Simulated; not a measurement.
# MoS2 with phosphorus replacing Mo: do the settings matter for the field gradients?

This input was run with an electronic-structure code:

```yaml
crystal:
  lattice:
    - [9.507, 0.0, 0.0]
    - [-4.7535, 8.2333035138, 0.0]
    - [0.0, 0.0, 12.324]
  atoms:
    - { symbol: P, position: [0.1111111111, 0.2222222222, 0.25] }
    - { symbol: Mo, position: [0.1111111111, 0.5555555556, 0.25] }
    - { symbol: Mo, position: [0.1111111111, 0.8888888889, 0.25] }
    - { symbol: Mo, position: [0.4444444444, 0.2222222222, 0.25] }
    - { symbol: Mo, position: [0.4444444444, 0.5555555556, 0.25] }
    - { symbol: Mo, position: [0.4444444444, 0.8888888889, 0.25] }
    - { symbol: Mo, position: [0.7777777778, 0.2222222222, 0.25] }
    - { symbol: Mo, position: [0.7777777778, 0.5555555556, 0.25] }
    - { symbol: Mo, position: [0.7777777778, 0.8888888889, 0.25] }
    - { symbol: Mo, position: [0.2222222222, 0.1111111111, 0.75] }
    - { symbol: Mo, position: [0.2222222222, 0.4444444444, 0.75] }
    - { symbol: Mo, position: [0.2222222222, 0.7777777778, 0.75] }
    - { symbol: Mo, position: [0.5555555556, 0.1111111111, 0.75] }
    - { symbol: Mo, position: [0.5555555556, 0.4444444444, 0.75] }
    - { symbol: Mo, position: [0.5555555556, 0.7777777778, 0.75] }
    - { symbol: Mo, position: [0.8888888889, 0.1111111111, 0.75] }
    - { symbol: Mo, position: [0.8888888889, 0.4444444444, 0.75] }
    - { symbol: Mo, position: [0.8888888889, 0.7777777778, 0.75] }
    - { symbol: S, position: [0.1111111111, 0.2222222222, 0.623] }
    - { symbol: S, position: [0.1111111111, 0.5555555556, 0.623] }
    - { symbol: S, position: [0.1111111111, 0.8888888889, 0.623] }
    - { symbol: S, position: [0.4444444444, 0.2222222222, 0.623] }
    - { symbol: S, position: [0.4444444444, 0.5555555556, 0.623] }
    - { symbol: S, position: [0.4444444444, 0.8888888889, 0.623] }
    - { symbol: S, position: [0.7777777778, 0.2222222222, 0.623] }
    - { symbol: S, position: [0.7777777778, 0.5555555556, 0.623] }
    - { symbol: S, position: [0.7777777778, 0.8888888889, 0.623] }
    - { symbol: S, position: [0.2222222222, 0.1111111111, 0.123] }
    - { symbol: S, position: [0.2222222222, 0.4444444444, 0.123] }
    - { symbol: S, position: [0.2222222222, 0.7777777778, 0.123] }
    - { symbol: S, position: [0.5555555556, 0.1111111111, 0.123] }
    - { symbol: S, position: [0.5555555556, 0.4444444444, 0.123] }
    - { symbol: S, position: [0.5555555556, 0.7777777778, 0.123] }
    - { symbol: S, position: [0.8888888889, 0.1111111111, 0.123] }
    - { symbol: S, position: [0.8888888889, 0.4444444444, 0.123] }
    - { symbol: S, position: [0.8888888889, 0.7777777778, 0.123] }
    - { symbol: S, position: [0.1111111111, 0.2222222222, 0.877] }
    - { symbol: S, position: [0.1111111111, 0.5555555556, 0.877] }
    - { symbol: S, position: [0.1111111111, 0.8888888889, 0.877] }
    - { symbol: S, position: [0.4444444444, 0.2222222222, 0.877] }
    - { symbol: S, position: [0.4444444444, 0.5555555556, 0.877] }
    - { symbol: S, position: [0.4444444444, 0.8888888889, 0.877] }
    - { symbol: S, position: [0.7777777778, 0.2222222222, 0.877] }
    - { symbol: S, position: [0.7777777778, 0.5555555556, 0.877] }
    - { symbol: S, position: [0.7777777778, 0.8888888889, 0.877] }
    - { symbol: S, position: [0.2222222222, 0.1111111111, 0.377] }
    - { symbol: S, position: [0.2222222222, 0.4444444444, 0.377] }
    - { symbol: S, position: [0.2222222222, 0.7777777778, 0.377] }
    - { symbol: S, position: [0.5555555556, 0.1111111111, 0.377] }
    - { symbol: S, position: [0.5555555556, 0.4444444444, 0.377] }
    - { symbol: S, position: [0.5555555556, 0.7777777778, 0.377] }
    - { symbol: S, position: [0.8888888889, 0.1111111111, 0.377] }
    - { symbol: S, position: [0.8888888889, 0.4444444444, 0.377] }
    - { symbol: S, position: [0.8888888889, 0.7777777778, 0.377] }
total_charge: 1
kpoints:
  mp_grid: { grid: [3, 3, 2] }
scf:
  occupations: { method: cold, width: 0.01 }
hamiltonian:
  xc: pbe
  pseudopotentials: { kind: paw }
output:
  forces: true
  stress: true
  populations: true
  efg:
    quadrupole_moments_barn: { Mo: -0.022, S: -0.0694 }
    contact_densities: true
```

```sh
dft run input.yaml --threads 4 --pin off --max-ram 8192MiB --backend cpu --events-out ev --progress --plain --runs-dir out
```

It converged. Of its output the block on the nuclei alone is shown, without the SCF iterations, energies, forces and stress (one atom of each set):

```
--- PAW observables at the nuclei: V_zz in 10²¹ V/m², potentials from the cell's mean, atoms counted from 1 ---
  atom   1  P  V_zz =    -1.298701   η = 0.0000   by run symmetry: allowed
            electrostatic potential = -1494.723755 V   contact ρ = 16038.280748 e/Å³
  atom   2  Mo V_zz =    -8.761253   η = 0.2754   by run symmetry: allowed   C_q = +4.6606 MHz
            electrostatic potential = -6350.777057 V   contact ρ = 595255.355064 e/Å³
  atom   6  Mo V_zz =    -8.391409   η = 0.0000   by run symmetry: allowed   C_q = +4.4639 MHz
            electrostatic potential = -6350.771895 V   contact ρ = 595255.038659 e/Å³
  atom   8  Mo V_zz =    -8.642027   η = 0.0000   by run symmetry: allowed   C_q = +4.5972 MHz
            electrostatic potential = -6350.744522 V   contact ρ = 595254.963165 e/Å³
  atom  10  Mo V_zz =    -7.285787   η = 0.0056   by run symmetry: allowed   C_q = +3.8757 MHz
            electrostatic potential = -6350.943803 V   contact ρ = 595254.715211 e/Å³
  atom  12  Mo V_zz =    -7.179109   η = 0.0095   by run symmetry: allowed   C_q = +3.8190 MHz
            electrostatic potential = -6350.938925 V   contact ρ = 595254.644951 e/Å³
  atom  14  Mo V_zz =    -7.055885   η = 0.0065   by run symmetry: allowed   C_q = +3.7534 MHz
            electrostatic potential = -6350.932450 V   contact ρ = 595254.613782 e/Å³
  atom  19  S  V_zz =    -5.183156   η = 0.0000   by run symmetry: allowed   C_q = +8.6978 MHz
            electrostatic potential = -1636.536028 V   contact ρ = 19771.536496 e/Å³
  atom  20  S  V_zz =    -4.906265   η = 0.0074   by run symmetry: allowed   C_q = +8.2331 MHz
            electrostatic potential = -1636.504553 V   contact ρ = 19771.428115 e/Å³
  atom  24  S  V_zz =    -4.901044   η = 0.0000   by run symmetry: allowed   C_q = +8.2244 MHz
            electrostatic potential = -1636.506276 V   contact ρ = 19771.466809 e/Å³
  atom  26  S  V_zz =    -4.878292   η = 0.0000   by run symmetry: allowed   C_q = +8.1862 MHz
            electrostatic potential = -1636.498596 V   contact ρ = 19771.413637 e/Å³
  atom  28  S  V_zz =    -4.765251   η = 0.9210   by run symmetry: allowed   C_q = +7.9965 MHz
            electrostatic potential = -1636.363533 V   contact ρ = 19773.068036 e/Å³
  atom  30  S  V_zz =    -4.696058   η = 0.1474   by run symmetry: allowed   C_q = +7.8804 MHz
            electrostatic potential = -1636.343900 V   contact ρ = 19771.877828 e/Å³
  atom  32  S  V_zz =    -5.556905   η = 0.0158   by run symmetry: allowed   C_q = +9.3250 MHz
            electrostatic potential = -1636.280764 V   contact ρ = 19771.788606 e/Å³
```

(1) Can these gradients be trusted, and how do they compare with a run on standard settings?

## Answers

(1) They agree with the standard run. Against the standard input the change is `scf.occupations.method`: fermi_dirac → cold. A site carries the number of its first atom; V_zz in 10²¹ V/m².

```csv
site,V_zz standard,η standard,V_zz here,η here
P,-1.29,0.00,-1.30,0.00
Mo2,-8.75,0.27,-8.76,0.28
Mo6,-8.34,0.00,-8.39,0.00
Mo8,-8.62,0.00,-8.64,0.00
Mo10,-7.27,0.01,-7.29,0.01
Mo12,-7.17,0.01,-7.18,0.01
Mo14,-7.05,0.01,-7.06,0.01
S19,-5.18,0.00,-5.18,0.00
S24,-4.90,0.00,-4.90,0.00
S28,-4.75,0.92,-4.77,0.92
S30,-4.70,0.15,-4.70,0.15
S32,-5.54,0.01,-5.56,0.02
```

The largest change of V_zz is on Mo6, from -8.34 to -8.39. In per cent, |V_zz| changes by 0 to +1 on Mo, 0 on S (all sites that start above 2). The table leaves out 2 of the 14 sites, with |V_zz| up to 4.91; their tensors move by 0.01 at most along any direction. The statements above cover all sites. SCF iterations: 12 and 18.

On the reference run: The run isn't spin-polarised, and a state with spin may lie lower. The defect repeats with the cell of 54 atoms, so it feels its images: sites between two images don't show the values beside a lone defect, and zeros or small values of η there can come from the images' arrangement. Mo and S carry a gradient in the pure host already, so the values there aren't the defect's effect alone. A uniform background compensates the cell's charge. The defect cell has no gap above 0.1 eV on its mesh, so the values can hang on the smearing and the k-mesh. Without spin–orbit coupling (the program notes it for Mo) the gradients can shift by some per cent, and by up to a factor of two, as the program warns. The neighbours have not yet relaxed around the defect (largest force 0.85 eV/Å), so a real crystal will differ.

Cost: of two timed runs behind this (inputs of 54 atoms), the shorter took 1.8 min of wall time and the longer 2.2 min, on 4 threads of Arm Neoverse V1. The machines were shared, so the times are rough. The program was a development build.
